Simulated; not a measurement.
The cell whose phonons are given is a generated cell of AlRu: the first start was made by placing the elements on the sites of a structure type, and the end was not matched to a known phase here, so it may be hypothetical.

Phonons of a relaxed structure of AlRu by density-functional perturbation theory (low response-accuracy setting, no LO–TO term) at Γ and zone-boundary points with q components 0 or ½ of the primitive reciprocal vectors. Method: PBEsol (plane waves to 420 eV, PAW, scalar-relativistic). Γ-centred k-mesh 20×20×20, Fermi–Dirac smearing 0.05 eV. The values are rounded to 5 cm⁻¹; in metals and narrow-gap cells they move by 10 % and more with mesh and smearing.

```yaml
crystal:
  lattice:
    - [-1.44640, 2.05487, 2.45065]
    - [1.44640, -2.05487, 2.45065]
    - [1.44640, 2.05487, -2.45065]
  atoms:
    - { symbol: Ru, position: [0.00000, 0.50000, 0.50000] }
    - { symbol: Al, position: [0.50000, 0.00000, 0.50000] }
```

Space group Immm (No. 71).

Question: Is this structure dynamically stable at those wavevectors?

Answer: It is dynamically unstable: imaginary modes at T (½, ½, 0) (130i cm⁻¹).

Question: Give the phonon wavenumbers.

Answer: 
```
q            wavenumbers (cm⁻¹; i marks imaginary)
-----------  -------------------------------------
Γ                            0 (×3), 205, 340, 360
S (½, 0, 0)            80, 140, 170, 195, 325, 350
R (0, ½, 0)           125, 135, 150, 315, 320, 335
T (½, ½, 0)          130i, 70i, 110, 300, 340, 355
```

No spin polarisation in the result.
